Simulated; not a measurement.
**HfAs₄Ge₂ as a free-standing sheet: computed properties**

HfAs4Ge2:
```yaml
crystal:
  lattice:
    - [3.82553, 0.00000, 0.00000]
    - [-1.91276, 3.31301, 0.00000]
    - [0.00000, 0.00000, 46.00000]
  atoms:
    - { symbol: As, position: [0.33333, 0.66667, 0.39192] }
    - { symbol: Ge, position: [0.66667, 0.33333, 0.41546] }
    - { symbol: As, position: [0.66667, 0.33333, 0.46733] }
    - { symbol: Hf, position: [0.00000, 0.00000, 0.50000] }
    - { symbol: As, position: [0.33333, 0.66667, 0.53267] }
    - { symbol: Ge, position: [0.33333, 0.66667, 0.58454] }
    - { symbol: As, position: [0.66667, 0.33333, 0.60808] }
```
Free-standing layer in the xy plane with vacuum along z and no interaction between images.

Method: DFT-r²SCAN+D4 with PAW potentials. Lattice and atoms are relaxed at this level; other levels are named.

**Structure**

```json
{
  "In-plane lattice": "a = 3.826 Å",
  "distance_between_the_outermost_nuclei": "9.94 Å"
}
```

**Electronic structure**

```json
{
 "electronic_character": "metallic",
 "work_function": "4.62 eV",
 "Gap with spin–orbit coupling": "none"
}
```

**Charges**

```json
{
  "bader_charges": "As -1.09 to -0.33, Ge +0.50, Hf +1.82 e"
}
```

Space group P-3m1 (MA2Z4 (octahedral core, outer Z over the far inner Z)-type). The layer was typed in or built on a layer type; whether it exists free-standing was not checked. The r²SCAN+D4 relaxation kept the symmetry of its start; its stability against distortions is not shown here. The run is not spin-polarised. Spin–orbit coupling is left out wherever it is not named.

Potentials: the later of the program's two PAW sets.
